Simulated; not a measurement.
Relaxation of a relaxed SnO2 cell shaken by Gaussian noise of σ = 0.08 Å a coordinate; 12 atoms in the cell, which starts as P1 (No. 1), aP12; a = b = c = 5.111 Å, α = β = γ = 90.00°. Method: PBEsol (plane waves to 420 eV, PAW, scalar-relativistic). Γ-centred k-mesh 4×4×4 on the run's cell (coarser than for final values), Fermi–Dirac smearing 0.05 eV. This is the first round of the run.

The optimiser's lines from the output (shortened; P is positive under compression):

```
relax step   1: F+E_penalty+E_count = -28283.80318154 eV  Δ(F+E_penalty+E_count) = +0.000e0 eV  max|allowed force component| = 2.873e0 eV/Å  Δτ_max = 0.0000 Å  P = +4.343 GPa  Ω = 133.548 Å³  (7 SCF iters, dr2 threshold 1.00e-7 eV, accepted)
relax step   2: F+E_penalty+E_count = -28285.28805133 eV  Δ(F+E_penalty+E_count) = -1.485e0 eV  max|allowed force component| = 8.071e-1 eV/Å  Δτ_max = 0.1990 Å  P = +0.264 GPa  Ω = 133.693 Å³  (6 SCF iters, dr2 threshold 1.20e-6 eV, accepted)
relax step   3: F+E_penalty+E_count = -28285.48738230 eV  Δ(F+E_penalty+E_count) = -1.993e-1 eV  max|allowed force component| = 5.755e-2 eV/Å  Δτ_max = 0.1011 Å  P = -0.055 GPa  Ω = 133.582 Å³  (6 SCF iters, dr2 threshold 1.20e-6 eV, accepted)
relax step   4: F+E_penalty+E_count = -28285.48894645 eV  Δ(F+E_penalty+E_count) = -1.564e-3 eV  max|allowed force component| = 1.033e-3 eV/Å  Δτ_max = 0.0121 Å  P = -0.050 GPa  Ω = 133.561 Å³  (6 SCF iters, dr2 threshold 2.39e-7 eV, accepted)
relax step   5: F+E_penalty+E_count = -28285.48905204 eV  Δ(F+E_penalty+E_count) = -1.056e-4 eV  max|allowed force component| = 2.482e-4 eV/Å  Δτ_max = 0.0006 Å  P = +0.006 GPa  Ω = 133.528 Å³  (6 SCF iters, dr2 threshold 1.88e-8 eV, accepted)
relax step   6: F+E_penalty+E_count = -28285.48905204 eV  Δ(F+E_penalty+E_count) = +7.276e-12 eV  max|allowed force component| = 2.479e-4 eV/Å  Δτ_max = 0.0000 Å  P = +0.007 GPa  Ω = 133.528 Å³  stress off target by 7.63e-3 GPa  SCF on the basis re-selected at this cell (its energy is not comparable with the rows above)  (8 SCF iters)
```

From the first to the last row the energy changes by -0.14 eV/atom and the volume by 0.0 %. The last row is marked as not comparable with the walk above it, whose basis was carried along; it does compare with step 1, since both stand on a basis selected at the nominal cutoff for their own cell.

Later rounds, restarted from the end of this one on a renewed k-mesh, logged 3 more steps and released under 0.01 eV/atom more. The final structure after all rounds: Pa-3 (No. 205), cP12; a = b = c = 5.111 Å, α = β = γ = 90.00°. No spin polarisation in the result.

The first start was generated by placing the elements on the sites of a structure type. Materials Project lists a structure of SnO2 in the same space group, Pa-3 (No. 205); the sites were not compared with it, nor with measured phases. Known forms of SnO2 include space group No. 136.
